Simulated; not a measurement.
Geometry optimisation: input, command and trajectory.

```yaml
crystal:
  lattice:
    - [0.0, 3.0747385388, 3.0747385388]
    - [3.0747385388, 0.0, 3.0747385388]
    - [3.0747385388, 3.0747385388, 0.0]
  atoms:
    - { symbol: Ru, position: [0.5, 0.5, 0.5] }
    - { symbol: Ru, position: [0.25, 0.25, 0.25] }
    - { symbol: Ru, position: [0.75, 0.75, 0.75] }
    - { symbol: Rh, position: [0.0, 0.0, 0.0] }
basis:
  ecutwfc: 420
kpoints:
  mp_grid: { grid: [6, 6, 6] }
hamiltonian:
  xc: pbe
scf:
  occupations: { method: gaussian, width: 0.1 }
  lower_state_search: "off"
output:
  forces: true
  stress: true
  eigenvalues: true
relax:
  adjacent_minimum: "off"
  f_tol: 0.04
  max_steps: 70
  cell: { stress_tol: 0.4 }
```

```bash
dft run input.yaml --threads 1 --pin off --max-ram 2560MiB --backend cpu --events-out ev --progress --plain --runs-dir out
```

The calculation used DFT PBE, scalar-relativistic, plane waves, PAW.

Of 4 frames 4 are shown, positions in Å and forces in eV/Å; the SCF threshold varies from step to step. Steps run on the plane waves of an earlier cell, with a Pulay correction in the pressure. The basis is chosen afresh for the last frame, the zero of the energies, and at times for earlier ones too; energy and pressure step there, also at an unchanged geometry. The mark taken_back stands on steps that the optimiser undid.

```xyz
4
Lattice="0.0000 3.0747 3.0747 3.0747 0.0000 3.0747 3.0747 3.0747 0.0000" Properties=species:S:1:pos:R:3:forces:R:3 pbc="T T T" step=1 free_energy_over_end_meV_per_atom=3.64 pressure_GPa=-4.54
Ru    3.0747    3.0747    3.0747    0.0000    0.0000    0.0000
Ru    1.5374    1.5374    1.5374    0.0000    0.0000    0.0000
Ru    4.6121    4.6121    4.6121    0.0000    0.0000    0.0000
Rh    0.0000    0.0000    0.0000    0.0000    0.0000    0.0000
4
Lattice="0.0000 3.0340 3.0340 3.0340 0.0000 3.0340 3.0340 3.0340 0.0000" Properties=species:S:1:pos:R:3:forces:R:3 pbc="T T T" step=2 free_energy_over_end_meV_per_atom=5.84 pressure_GPa=6.36 taken_back
Ru    3.0340    3.0340    3.0340    0.0000    0.0000    0.0000
Ru    1.5170    1.5170    1.5170    0.0000    0.0000    0.0000
Ru    4.5510    4.5510    4.5510    0.0000    0.0000    0.0000
Rh    0.0000    0.0000    0.0000    0.0000    0.0000    0.0000
4
Lattice="0.0000 3.0575 3.0575 3.0575 0.0000 3.0575 3.0575 3.0575 0.0000" Properties=species:S:1:pos:R:3:forces:R:3 pbc="T T T" step=3 free_energy_over_end_meV_per_atom=-0.13 pressure_GPa=-0.21
Ru    3.0575    3.0575    3.0575    0.0000    0.0000    0.0000
Ru    1.5288    1.5288    1.5288    0.0000    0.0000    0.0000
Ru    4.5863    4.5863    4.5863    0.0000    0.0000    0.0000
Rh    0.0000    0.0000    0.0000    0.0000    0.0000    0.0000
4
Lattice="0.0000 3.0575 3.0575 3.0575 0.0000 3.0575 3.0575 3.0575 0.0000" Properties=species:S:1:pos:R:3:forces:R:3 pbc="T T T" step=4 free_energy_over_end_meV_per_atom=0.00 pressure_GPa=-0.19
Ru    3.0575    3.0575    3.0575    0.0000    0.0000    0.0000
Ru    1.5288    1.5288    1.5288    0.0000    0.0000    0.0000
Ru    4.5863    4.5863    4.5863    0.0000    0.0000    0.0000
Rh    0.0000    0.0000    0.0000    0.0000    0.0000    0.0000
```

The start puts this composition into another compound's structure type, which needn't suit it. At the end the space group is Fm-3m (tolerance 0.05 Å).

Time: 7.7 s on 1 thread of Arm Neoverse V2, on a shared host, peak memory 0.34 GiB.

The k mesh is coarse.